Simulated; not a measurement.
Mn3SiN (anti-perovskite) was relaxed and computed twice (plane waves, PAW), once with PBE and once with PBEsol.

|  | run 1 | run 2 |
|---|---|---|
| cell | a = 3.718 Å, b = 3.718 Å, c = 3.718 Å, α = 90.00°, β = 90.00°, γ = 90.00° | a = 3.6767 Å, b = 3.6767 Å, c = 3.6767 Å, α = 90.00°, β = 90.00°, γ = 90.00° |
| ΔH_f (eV/atom) | -0.29 | -0.41 |
| B₀ by P(V) fit (GPa) | 246 | 283 |
| spin order, net moment (μB/atom) | ferromagnetic; net 0.39 | ferromagnetic; net 0.37 |

Problem. Which run used which functional?

Solution. Run 1 is PBE, run 2 is PBEsol.

Spin orders computed, not proven ground states: Mn3SiN, anti-perovskite with PBE ferromagnetic; Mn3SiN, anti-perovskite with PBEsol ferromagnetic. Typed or built starts, not in the databases checked: Mn3SiN, anti-perovskite. All cells were relaxed under the symmetry of their starts (and spin orders); stability against distortions was not tested throughout.

Potentials: the later of the program's two PAW sets.

The program is a plane-wave DFT code.

Formation energies count from the lowest solids of the elements computed at the same level, not from gases.
